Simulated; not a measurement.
The relaxed structure here is a generated cell of TiSi2: the first start was made by a random draw of sites in a space group, and the end was not matched to a known phase here, so it may be hypothetical. Known forms of TiSi2 include space group No. 63, 70.

The end point of a relaxation of TiSi₂. The numbers are results of r2SCAN (plane waves to 500 eV, PAW, scalar-relativistic), not measurements.

```
CELL_PARAMETERS angstrom
      4.26541     0.00000     0.00000
      0.00000     4.26541     0.00000
      0.00000     0.00000     8.18983
ATOMIC_POSITIONS crystal
  Si 0.50000 0.50000 0.63075
  Si 0.00000 0.00000 0.28044
  Si 0.50000 0.00000 0.77898
  Si 0.00000 0.50000 0.77898
  Si 0.50000 0.00000 0.47276
  Si 0.00000 0.50000 0.47276
  Ti 0.50000 0.00000 0.09573
  Ti 0.00000 0.50000 0.09573
  Ti 0.50000 0.50000 0.31407
```

Determine the symmetry and give the standard cell with its independent sites.

Space group P4mm (No. 99); a = 4.265 Å, b = 4.265 Å, c = 8.190 Å, α = 90.00°, β = 90.00°, γ = 90.00°

```json
[
 {"atom": "Si", "site": "1b", "symmetry": "4mm", "x": "0.5000", "y": "0.5000", "z": "0.6308"},
 {"atom": "Si", "site": "1a", "symmetry": "4mm", "x": "0.0000", "y": "0.0000", "z": "0.2804"},
 {"atom": "Si", "site": "2c", "symmetry": "2mm.", "x": "0.0000", "y": "0.5000", "z": "0.7790"},
 {"atom": "Si", "site": "2c", "symmetry": "2mm.", "x": "0.0000", "y": "0.5000", "z": "0.4728"},
 {"atom": "Ti", "site": "2c", "symmetry": "2mm.", "x": "0.0000", "y": "0.5000", "z": "0.0957"},
 {"atom": "Ti", "site": "1b", "symmetry": "4mm", "x": "0.5000", "y": "0.5000", "z": "0.3141"}
]
```

Give the shortest distances between elements (the closest pairs, up to four, under 3.6 Å).

Si–Si 2.45 Å; Si–Ti 2.50 Å; Ti–Ti 2.78 Å.

```yaml
volume_per_atom: 16.56 Å³
band_gap: zero (metallic)
Density of states at the Fermi level: about 0.51 states/eV/atom (0.05 eV Fermi–Dirac broadening, 11×11×6 k-mesh)
```

The run was done without spin polarisation, so magnetic order was not tested.

The run could not lose the symmetry of its start: the end is stationary, and may be a saddle point rather than a minimum.
